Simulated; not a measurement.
Input file for the program:

Input:
```yaml
crystal:
  lattice:
    - [7.1864447827, 0.0, 0.0]
    - [0.0, 7.1864447827, 0.0]
    - [0.0, 0.0, 4.2162865888]
  atoms:
    - { symbol: Y, position: [0.6788512527, 0.1788512527, 0.5] }
    - { symbol: Y, position: [0.3211487473, 0.8211487473, 0.5] }
    - { symbol: Y, position: [0.8211487473, 0.6788512527, 0.5] }
    - { symbol: Y, position: [0.1788512527, 0.3211487473, 0.5] }
    - { symbol: Mg, position: [0.0, 0.0, 0.0] }
    - { symbol: Mg, position: [0.5, 0.5, 0.0] }
    - { symbol: Si, position: [0.1173202466, 0.6173202466, 0.0] }
    - { symbol: Si, position: [0.8826797534, 0.3826797534, 0.0] }
    - { symbol: Si, position: [0.3826797534, 0.1173202466, 0.0] }
    - { symbol: Si, position: [0.6173202466, 0.8826797534, 0.0] }
kpoints:
  mp_grid: { grid: [6, 6, 10] }
  band_path:
    path:
      - [[0.0, 0.0, 0.0], [0.0, 0.5, 0.0], [0.5, 0.5, 0.0], [0.0, 0.0, 0.0], [0.0, 0.0, 0.5], [0.0, 0.5, 0.5], [0.5, 0.5, 0.5], [0.0, 0.0, 0.5]]  # Γ-X-M-Γ-Z-R-A-Z
      - [[0.0, 0.5, 0.0], [0.0, 0.5, 0.5]]  # X-R
      - [[0.5, 0.5, 0.0], [0.5, 0.5, 0.5]]  # M-A
    npoints: 12
hamiltonian:
  xc: r2scan
  pseudopotentials: { paw: { folder: ./paw }, kind: paw }
scf:
  n_extra_bands: 20
  convergence: { dr2_threshold: 0.0000000001 }
  occupations: { method: gaussian, width: 0.05 }
checkpoint: { write: metal.run }
output:
  forces: true
  stress: true
  eigenvalues: true
  cutoff_correction: 700 eV
  dos:
    e_range: [-15.0, 12.0]
    de: 0.05
    nscf_kmesh: { grid: [9, 9, 15] }
    projected: { site_lists: { cell: [Mg, Si, Y] } }
```

Output (shortened):

```
Pseudopotential: Y, paw, valence charge 11
Pseudopotential: Mg, paw, valence charge 10
Pseudopotential: Si, paw, valence charge 4
Functional definition: r2SCAN
Crystal: 10 atoms, lattice volume = 217.750 Å³
Basis set: ecut = 500 eV, 5535 PW (Γ), exchange–correlation on 216×216×128 points (64 copies of the dense FFT grid, shifted against one another)
Bands: 60, of which v1, the nominal top of the filled ones, is band 40 counted from 1 (39 counted from 0)
Symmetry: 16 space group operations
Space group: P4/mbm (ITA 127), of the structure as read, at distance tolerance 6.0e-5 Å
k-points: 60 of 360
iter 1 solved again at ethr=2.14e-3 eV; its pass at ethr=3.10e-3 eV (dr2=1.71e0 eV) is discarded
SCF iter   1: F=—  HF=-21855.585523 eV  |F-HF|=—  |Δ(HF+E_count)|=         —  Δρ=2.30e-2  dr2=1.72e0  dr2_τ=4.00e-2  ethr=2.14e-3  ⟨swp⟩=2.1  Hψ=20802  notcnv=0
preconditioner: auto → Kerker (q_TF=auto, 2.309 Å⁻¹)
SCF iter   2: F=—  HF=-21856.021215 eV  |F-HF|=—  |Δ(HF+E_count)|=   4.36e-1  Δρ=1.60e-2  dr2=8.94e-1  dr2_τ=5.18e-3  ethr=2.14e-3  ⟨swp⟩=2.0  Hψ=4857  notcnv=0  defer=1
SCF iter   3: F=—  HF=-21855.999193 eV  |F-HF|=—  |Δ(HF+E_count)|=   2.20e-2  Δρ=2.73e-3  dr2=2.38e-2  dr2_τ=1.43e-3  ethr=1.12e-3  ⟨swp⟩=3.1  Hψ=6552  notcnv=0  defer=1
SCF iter   4: F=—  HF=-21856.000197 eV  |F-HF|=—  |Δ(HF+E_count)|=   1.00e-3  Δρ=1.15e-3  dr2=6.06e-3  dr2_τ=1.52e-4  ethr=2.97e-5  ⟨swp⟩=2.5  Hψ=6512  notcnv=0  defer=53
SCF iter   5: F=—  HF=-21856.000015 eV  |F-HF|=—  |Δ(HF+E_count)|=   1.82e-4  Δρ=3.16e-4  dr2=3.76e-4  dr2_τ=1.15e-5  ethr=7.57e-6  ⟨swp⟩=2.0  Hψ=5042  notcnv=0  defer=53
SCF iter   6: F=—  HF=-21856.000029 eV  |F-HF|=—  |Δ(HF+E_count)|=   1.38e-5  Δρ=1.11e-4  dr2=5.21e-5  dr2_τ=1.22e-6  ethr=4.70e-7  ⟨swp⟩=2.0  Hψ=5278  notcnv=0  defer=53
SCF iter   7: F=—  HF=-21856.000031 eV  |F-HF|=—  |Δ(HF+E_count)|=   1.78e-6  Δρ=2.06e-5  dr2=1.51e-6  dr2_τ=3.81e-8  ethr=6.51e-8  ⟨swp⟩=2.0  Hψ=3838  notcnv=0  defer=53
SCF iter   8: F=—  HF=-21856.000292 eV  |F-HF|=—  |Δ(HF+E_count)|=   2.61e-4  Δρ=5.72e-6  dr2=8.94e-8  dr2_τ=8.16e-9  ethr=1.89e-9  ⟨swp⟩=2.0  Hψ=4943  notcnv=0  defer=57
SCF iter  11: F=-21856.000292 eV  HF=-21856.000292 eV  |F-HF|=1.09e-11  |Δ(HF+E_count)|=  2.76e-10  Δρ=9.45e-8  dr2=2.50e-11  dr2_τ=1.04e-12  ethr=1.00e-12  ⟨swp⟩=10.4  Hψ=17235  notcnv=0
SCF 1 converged in 11 iterations: F = -21856.000292 eV  dr2 = 2.50e-11
NSCF: frozen V_eff on 111 k-points
NSCF: frozen V_eff on 120 k-points
SCF converged after 11 iterations
Free energy (F): -21856.000292 eV
Harris-Foulkes:  -21856.000292 eV  (|F-HF|=1.09e-11)
Internal energy: -21855.995227 eV  (E = F + TS)
E sigma→0 (E₀):  -21855.997759 eV
Entropy (-TS):   -0.005065 eV (-0.506 meV/atom)
Estimated correction to a cutoff of 700 eV: -0.011894 eV
Fermi energy:    9.546979 eV
--- Per-component energies (eV) ---
  E_band       = -1104.421734
  E_kinetic    = 1567.850179
  E_local      = -5761.998809  (includes V_loc(G=0)·N_el)
  E_nonlocal   = 583.336980
  E_hartree    = 1950.195620
  E_xc         = -959.126889
  E_vxc        = -1198.613839  (∫ρ·V_xc dr)
  E_paw        = -14009.032688  (= ΣΔE_a)
  E_vpaw       = -257.306582  (= ΣTr[D̂ρ^β])
  E_aug_tail   = 0.000048  (compensation charges beyond the density's cutoff)
  E_vtau       = 61.919222  (kinetic-family band-sum trace: ∫τ·v_τ [+ j·A + Jᵃ·Aᵃ] dr)
  E_ewald      = -5226.245709
  E_core_change = -0.973959  (= ΣΔE_core)
  E_smearing   = -0.005065  (= −TS)
  E_closure    = 0.000000  (closes the sum)
  Σ components = -21856.000292   (vs F -21856.000292, Δ=0.00e0)
  [band-id]    e_kinetic+e_local+e_nonlocal+2·e_hartree+e_vxc+e_vpaw+e_augmentation_tail+e_vtau = -1104.421563   (vs E_band -1104.421734, Δ=1.71e-4)
--- Forces (eV/Å), atoms counted from 1 ---
  atom   1  Y     -0.00085027    -0.00085027     0.00000000
  atom   2  Y      0.00085027     0.00085027     0.00000000
  atom   3  Y      0.00085027    -0.00085027     0.00000000
  atom   4  Y     -0.00085027     0.00085027     0.00000000
  atom   5  Mg     0.00000000     0.00000000     0.00000000
  atom   6  Mg     0.00000000     0.00000000     0.00000000
  atom   7  Si     0.00077807     0.00077807     0.00000000
  atom   8  Si    -0.00077807    -0.00077807     0.00000000
  atom   9  Si    -0.00077807     0.00077807     0.00000000
  atom  10  Si     0.00077807    -0.00077807     0.00000000
  max |Σ_I F_I| component: 7.81e-18 eV/Å
--- Stress (GPa, compression-positive) ---
        0.005000       0.000000       0.000000
        0.000000       0.005000       0.000000
        0.000000       0.000000      -0.002234
  P = ⅓ Tr σ = 0.0026 GPa (0.026 kbar)
--- Band table (eV; the first three rows and the last of 60) ---
  k-point 0: bands = ["-68.9502", "-68.9501", "-34.4126", "-34.3887", "-34.3887", "-34.3837", "-34.0505", "-34.0505", "-34.0497", "-34.0497", "-34.0429", "-34.0429", "-13.9649", "-13.8708", "-13.8491", "-13.8491", "-13.8085", "-13.7584", "-13.7584", …
  k-point 1: bands = ["-68.9502", "-68.9501", "-34.4124", "-34.3883", "-34.3883", "-34.3834", "-34.0505", "-34.0505", "-34.0498", "-34.0498", "-34.0429", "-34.0428", "-13.9624", "-13.8696", "-13.8478", "-13.8478", "-13.8192", "-13.7665", "-13.7665", …
  k-point 2: bands = ["-68.9501", "-68.9501", "-34.4117", "-34.3873", "-34.3873", "-34.3826", "-34.0505", "-34.0505", "-34.0500", "-34.0500", "-34.0430", "-34.0427", "-13.9558", "-13.8664", "-13.8469", "-13.8444", "-13.8444", "-13.7877", "-13.7877", …
  k-point 59: bands = ["-68.9501", "-68.9501", "-34.3947", "-34.3947", "-34.3853", "-34.3853", "-34.0505", "-34.0505", "-34.0505", "-34.0505", "-34.0429", "-34.0429", "-13.8750", "-13.8750", "-13.8438", "-13.8438", "-13.8274", "-13.8274", "-13.8100", …
```

Cost: roughly 4 core-minutes on shared cores.

The workflow started from a Materials Project entry (that database holds measured and hypothetical structures alike); the Crystallography Open Database copy checked does not list it. Whether it is the stable phase at ambient conditions was not checked. Symmetry was held in the r²SCAN relaxation; whether a distortion lowers the energy is not shown. The run is not spin-polarised. Scalar-relativistic: spin–orbit coupling is off unless named, which matters more the heavier the elements.

Potentials: the earlier of the program's two PAW sets. The files were generated under PBE; for other functionals the program regenerates the frozen cores, and for LDA and PBEsol the local potential too.

The program is a plane-wave DFT code.
